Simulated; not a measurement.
FeTe2:
```yaml
crystal:
  lattice:
    - [5.17059, 0.00000, 0.00000]
    - [0.00000, 6.16083, 0.00000]
    - [0.00000, 0.00000, 3.83647]
  atoms:
    - { symbol: Fe, position: [0.00000, 0.00000, 0.00000] }
    - { symbol: Fe, position: [0.50000, 0.50000, 0.50000] }
    - { symbol: Te, position: [0.22820, 0.36058, 0.00000] }
    - { symbol: Te, position: [0.77180, 0.63942, 0.00000] }
    - { symbol: Te, position: [0.72820, 0.13942, 0.50000] }
    - { symbol: Te, position: [0.27180, 0.86058, 0.50000] }
```

Relaxed with PBEsol.

Problem. Map the electron localisation function on the plane through (0.000, 0.000, 0.000) spanned by u = [1, 0, 0] and v = [0, 1, 0] in lattice vectors, from DFT-PBEsol with PAW potentials.

Solution. x is the fraction of u, y of v (the angle between them is 90°; rows are the nearest grid lines); atoms in the plane: Fe at (0.00, 0.00), Te at (0.23, 0.36), Te at (0.77, 0.64).
```
|997532222110000011222235799|
|987532222110000011222235789|
|554322222110000112344211235|
|232222222110000124566531122|
|222222221100001245667764222|
|532221111000113555555556665|
|642111000000124555433345666|
|542110000001135554210124555|
|543111000011245542002002455|
|553222221111234542000002455|
|654444443321234553100013556|
|776555555543223455544455677|
|776554445554322345555555677|
|655310001355432123344444456|
|554200000245432111122222355|
|554200200245542110000111345|
|555421012455531100000011245|
|666543334555421000000111246|
|566655555555311000111122235|
|222467766542100001122222222|
|221135665421000011222222232|
|532112443211000011222223455|
|987532222110000011222235789|
|997532222110000011222235799|
```
Scale: ten equal steps from -0.016 (start of '0') to 0.891 (end of '9'), in the order '0123456789'; x runs from 0.000 to 1.00, y from 0.000 (bottom) to 1.00 (top).

The density is the valence pseudo-density with augmentation charge, so density and ELF within about 1 Å of a nucleus are not all-electron values.

Space group Pnnm. The workflow started from a Materials Project entry (that database holds measured and hypothetical structures alike); the Crystallography Open Database files this formula in space group No. 58, but the cells were not matched. Whether it is the stable phase at ambient conditions was not checked. The cell was relaxed with PBEsol under the symmetry of its start; whether a distortion lowers the energy is not shown. No spin polarisation was allowed. Spin–orbit coupling is left out wherever it is not named.

Potentials: the later of the program's two PAW sets.
